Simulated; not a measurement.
W$_{2}$CH$_{2}$O$_{2}$:
```xyz
7
Lattice="2.8776 0.0000 0.0000 -1.4388 2.4920 0.0000 0.0000 0.0000 42.0000" Properties=species:S:1:pos:R:3 pbc="T T F"
H      0.0000     1.6614    17.1881
O      0.0000     1.6614    18.1634
W      1.4388     0.8307    19.6423
C      0.0000     0.0000    21.0000
W      0.0000     1.6614    22.3577
O      1.4388     0.8307    23.8366
H      1.4388     0.8307    24.8119
```
The layer is periodic in x and y and isolated along z.

Relaxed with r²SCAN+D4.

Task: All from the unnamed program at the r²SCAN+D4 level (PAW), unless another level is named. Give the electronic character.

Result: metallic.

Task: Give the work function.

Result: 2.39 eV.

Task: Predict the gap with spin–orbit coupling.

Result: none.

Space group P-3m1 (M2XT2 MXene (fcc sites)-type). The layer was typed in or built on a layer type; whether it exists free-standing was not checked. The cell was relaxed with r²SCAN+D4 under the symmetry of its start; its stability against distortions is not shown here. No spin polarisation was allowed. No Hubbard U is applied. Spin–orbit coupling is left out wherever it is not named.

Potentials: the later of the program's two PAW sets.
